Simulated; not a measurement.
Relaxation of a randomly generated symmetric cell of NiO (space group No. 191); 2 atoms in the cell, which starts as P6/mmm (No. 191), hP2; a = b = 2.767 Å, c = 3.507 Å, α = β = 90.00°, γ = 120.00°. The numbers are results of PBEsol (plane waves to 420 eV, PAW, scalar-relativistic), not measurements. Γ-centred k-mesh 10×10×7 on the run's cell (coarser than for final values), Fermi–Dirac smearing 0.05 eV. This is the first round of the run. Spin-polarised start, with parallel moments on Ni.

The optimiser's lines from the output (shortened; P is positive under compression):

```
relax step   1: F+E_penalty+E_count = -6363.69824771 eV  Δ(F+E_penalty+E_count) = +0.000e0 eV  max|allowed force component| = 3.287e-32 eV/Å  Δτ_max = 0.0000 Å  P = -16.140 GPa  Ω = 23.254 Å³  (13 SCF iters, dr2 threshold 1.00e-7 eV, accepted)
relax step   2: F+E_penalty+E_count = -6363.81147396 eV  Δ(F+E_penalty+E_count) = -1.132e-1 eV  max|allowed force component| = 9.198e-31 eV/Å  Δτ_max = 0.0000 Å  P = -9.215 GPa  Ω = 22.412 Å³  (9 SCF iters, dr2 threshold 2.00e-7 eV, accepted)
relax step   3: F+E_penalty+E_count = -6363.86592232 eV  Δ(F+E_penalty+E_count) = -5.445e-2 eV  max|allowed force component| = 1.310e-31 eV/Å  Δτ_max = 0.0000 Å  P = +4.480 GPa  Ω = 21.840 Å³  (11 SCF iters, dr2 threshold 2.00e-7 eV, accepted)
relax step   4: F+E_penalty+E_count = -6363.87087606 eV  Δ(F+E_penalty+E_count) = -4.954e-3 eV  max|allowed force component| = 2.568e-33 eV/Å  Δτ_max = 0.0000 Å  P = +0.208 GPa  Ω = 22.340 Å³  (10 SCF iters, dr2 threshold 2.00e-7 eV, accepted)
relax step   5: F+E_penalty+E_count = -6363.87061088 eV  Δ(F+E_penalty+E_count) = +2.652e-4 eV  max|allowed force component| = 5.136e-34 eV/Å  Δτ_max = 0.0000 Å  P = +0.005 GPa  Ω = 22.433 Å³  (7 SCF iters, dr2 threshold 2.00e-7 eV, accepted)
relax step   6: F+E_penalty+E_count = -6363.87052541 eV  Δ(F+E_penalty+E_count) = +8.547e-5 eV  max|allowed force component| = 1.027e-33 eV/Å  Δτ_max = 0.0000 Å  P = +0.006 GPa  Ω = 22.455 Å³  (7 SCF iters, dr2 threshold 3.59e-8 eV, accepted)
relax step   7: F+E_penalty+E_count = -6363.86874495 eV  Δ(F+E_penalty+E_count) = +1.780e-3 eV  max|allowed force component| = 4.109e-33 eV/Å  Δτ_max = 0.0000 Å  P = -0.130 GPa  Ω = 22.455 Å³  stress off target by 3.41e-1 GPa  SCF on the basis re-selected at this cell (its energy is not comparable with the rows above)  (11 SCF iters)
relax step   8: F+E_penalty+E_count = -6363.86879055 eV  Δ(F+E_penalty+E_count) = -4.561e-5 eV  max|allowed force component| = 4.109e-33 eV/Å  Δτ_max = 0.0000 Å  P = -0.006 GPa  Ω = 22.445 Å³  (7 SCF iters, dr2 threshold 2.00e-7 eV, accepted)
relax step   9: F+E_penalty+E_count = -6363.86875389 eV  Δ(F+E_penalty+E_count) = +3.666e-5 eV  max|allowed force component| = 6.163e-33 eV/Å  Δτ_max = 0.0000 Å  P = -0.007 GPa  Ω = 22.445 Å³  stress off target by 1.63e-2 GPa  SCF on the basis re-selected at this cell (its energy is not comparable with the rows above)  (9 SCF iters)
```

From the first to the last row the energy changes by -0.09 eV/atom and the volume by -3.5 %. The last row is marked as not comparable with the walk above it, whose basis was carried along; it does compare with step 1, since both stand on a basis selected at the nominal cutoff for their own cell.

Later rounds, restarted from the end of this one on a renewed k-mesh, logged 12 more steps and released under 0.01 eV/atom more. The final structure after all rounds: P6/mmm (No. 191), hP2; a = b = 2.786 Å, c = 3.334 Å, α = β = 90.00°, γ = 120.00°. Between re-selections the logged energies stand on a plane-wave basis carried along with the cell. No spin polarisation in the result: the starting moments vanished. A magnetic state may lie lower. Real NiO is an antiferromagnetic insulator. The d or f electrons are treated with no Hubbard U. A magnetic insulating state can be missed without it.

The run could not lose the symmetry of its start: the end is stationary, and may be a saddle point rather than a minimum.

All atoms sit on sites fixed by symmetry, so only the cell could relax.

The relaxed structure here is a generated cell of NiO: the first start was made by a random draw of sites in a space group, and the end was not matched to a known phase here, so it may be hypothetical. Known forms of NiO include space group No. 225.
